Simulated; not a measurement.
The relaxed structure here is a generated cell of HgTe: the first start was made by a random draw of sites in a space group, and the end was not matched to a known phase here, so it may be hypothetical. Known forms of HgTe include space group No. 216.

The end point of a relaxation of HgTe. These are PBEsol (plane waves to 420 eV, PAW, scalar-relativistic) values and carry that method's errors.

```cif
data_Hg3Te3
_chemical_formula_sum 'Hg3 Te3'
_space_group_name_H-M_alt 'P 1'
_space_group_IT_number 1
_cell_length_a 7.09469
_cell_length_b 7.09469
_cell_length_c 7.09469
_cell_angle_alpha 130.278
_cell_angle_beta 130.278
_cell_angle_gamma 72.963
loop_
_space_group_symop_operation_xyz
  'x, y, z'
loop_
_atom_site_label
_atom_site_type_symbol
_atom_site_fract_x
_atom_site_fract_y
_atom_site_fract_z
_atom_site_occupancy
Hg1 Hg 0.00000 0.00000 0.00000 1
Hg2 Hg 0.75560 0.75560 0.00000 1
Hg3 Hg 0.24440 0.24440 0.00000 1
Te1 Te 0.50000 0.00000 0.50000 1
Te2 Te 0.00000 0.50000 0.50000 1
Te3 Te 0.50000 0.50000 0.00000 1
```

Determine the symmetry and give the standard cell with its independent sites.

Space group I4/mmm (No. 139); a = 5.966 Å, b = 5.966 Å, c = 11.409 Å, α = 90.00°, β = 90.00°, γ = 90.00°

| atom | site | symmetry | x | y | z |
|---|---|---|---|---|---|
| Hg | 2a | 4/mmm | 0.0000 | 0.0000 | 0.0000 |
| Hg | 4e | 4mm | 0.0000 | 0.0000 | 0.2444 |
| Te | 4c | mmm. | 0.0000 | 0.5000 | 0.0000 |
| Te | 2b | 4/mmm | 0.0000 | 0.0000 | 0.5000 |

Give the shortest distances between elements (the closest pairs, up to four, under 3.6 Å).

Hg–Hg 2.79 Å; Hg–Te 2.92 Å; Te–Te 2.98 Å.

| Item | Value |
|---|---|
| Volume per atom | 33.83 Å³ |
| Band gap | zero (metallic) |
| Density of states at the Fermi level | about 0.32 states/eV/atom (0.05 eV Fermi–Dirac broadening, 11×11×11 k-mesh) |

No spin polarisation in the result.

The run could not lower the symmetry of its start; a shaken copy of this end point relaxes with PBEsol to P-1 (No. 2) at a tolerance of 0.01 Å, C2/m (No. 12) at 0.1 Å, 0.06 eV/atom lower.
